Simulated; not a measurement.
Starting cell, SnS2 (CdI2 type):

```
SnS2
1.0
    7.25193     0.00000     0.00000
   -1.81298     3.14018     0.00000
    0.00000     0.00000     5.57353
Sn S
2 4
Direct
  0.00000   0.00000   0.00000
  0.50000   0.00000   0.00000
  0.16667   0.66667   0.26441
  0.66667   0.66667   0.26441
  0.33333   0.33333   0.73559
  0.83333   0.33333   0.73559
```

Scan: atom 1 (Sn, nearest neighbour S at 2.560 Å; its periodic images, 3.6 Å or more away, move with it) is displaced along Cartesian z, direction (0.000, 0.000, 1.000) in Cartesian axes, by s. The other atoms stay.

All values below come from PBEsol-D3(BJ) (plane waves to 420 eV, PAW, scalar-relativistic). k mesh 9×9×5 (Γ-centred), Fermi-Dirac smearing 0.05 eV. F∥ is the force on the atom along that direction. SnS2 was relaxed with its symmetry unable to fall. The PAW data are the program's earlier set.

```tsv
s (Å)	F∥ (eV/Å)
-0.260	3.184
-0.208	2.579
-0.156	1.952
-0.104	1.310
-0.052	0.657
0.000	0.000
0.052	-0.657
0.104	-1.310
0.156	-1.952
0.208	-2.579
0.260	-3.184
```

**Question.** What is the force constant k = d²E/ds² of this move at s = 0?

**Answer.** 12.7 eV/Å². The forces along the line at the two nearest points give (0.657 − (-0.657)) / (2·0.052) = 12.63 eV/Å²; the next pair corrects for the finite step.

(For displaced atoms, the force is minus the slope of the energy, and its curvature is a force constant, which sets phonon frequencies.)
